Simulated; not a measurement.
Q: YSi₂Ru₂ in space group I4/mmm (No. 139; Y on 2a, Si on 4e, Ru on 4d) is relaxed with PBE in a plane-wave PAW code. What lattice parameters of the conventional cell result?

A: a = 4.179 Å, c = 9.592 Å.

Q: Give the free coordinates with the occupied sites.

A: In one choice of origin and axes:

```tsv
atom	site	symmetry	x	y	z
Y	2a	4/mmm	0.0000	0.0000	0.0000
Si	4e	4mm	0.0000	0.0000	0.3682
Ru	4d	-4m2	0.0000	0.5000	0.2500
```

Q: Is it a metal or does it have a gap at this level?

A: No gap at this level.

The workflow started from a Materials Project entry (that database holds measured and hypothetical structures alike); the Crystallography Open Database files this formula in space group No. 139, but the cells were not matched. Whether it is the stable phase at ambient conditions was not checked. The cell was relaxed with PBE under the symmetry of its start; whether a distortion lowers the energy is not shown. No spin polarisation was allowed. Spin–orbit coupling is left out wherever it is not named.

Potentials: the earlier of the program's two PAW sets.
